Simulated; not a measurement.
PI2:
Space group P-1 (No. 2); a = 5.1809 Å, b = 7.5224 Å, c = 7.8747 Å, α = 79.85°, β = 79.37°, γ = 73.30°

| atom | site | symmetry | x | y | z |
|---|---|---|---|---|---|
| P | 2i | 1 | 0.4140 | 0.0329 | 0.8732 |
| I | 2i | 1 | 0.4468 | 0.6699 | 0.2194 |
| I | 2i | 1 | 0.2028 | 0.1963 | 0.2779 |

Relaxed at zero pressure with PBE (plane waves, PAW).

Q: The volume is lowered by 9 % and shape and atoms relax at that volume. What pressure results, and how do the axes share the change?

A: 0.2 GPa; a -4.4 %, b -0.9 %, c -4.2 %; the energy rises by 2 meV/atom.

Q: Give the new structure.

A: 
Space group P-1 (No. 2); a = 4.9551 Å, b = 7.4565 Å, c = 7.5435 Å, α = 80.08°, β = 79.89°, γ = 73.33°

```json
[
 {"atom": "P", "site": "2i", "symmetry": "1", "x": "0.4116", "y": "0.0341", "z": "0.8667"},
 {"atom": "I", "site": "2i", "symmetry": "1", "x": "0.4380", "y": "0.6677", "z": "0.2255"},
 {"atom": "I", "site": "2i", "symmetry": "1", "x": "0.1891", "y": "0.1987", "z": "0.2886"}
]
```

The phase is kept; no other phase was compared at this pressure.

The workflow started from an entry of the Crystallography Open Database (COD, 120 K). Whether it is the stable phase at ambient conditions was not checked. The cell was relaxed with PBE under the symmetry of its start; its stability against distortions is not shown here. The volume moved by 32 % from the start of the relaxation. A crystal of weakly bound molecules computed without a dispersion correction: the cell and the soft elastic constants depend strongly on that. Scalar-relativistic: spin–orbit coupling is off unless named, which matters more the heavier the elements.

Potentials: the later of the program's two PAW sets.
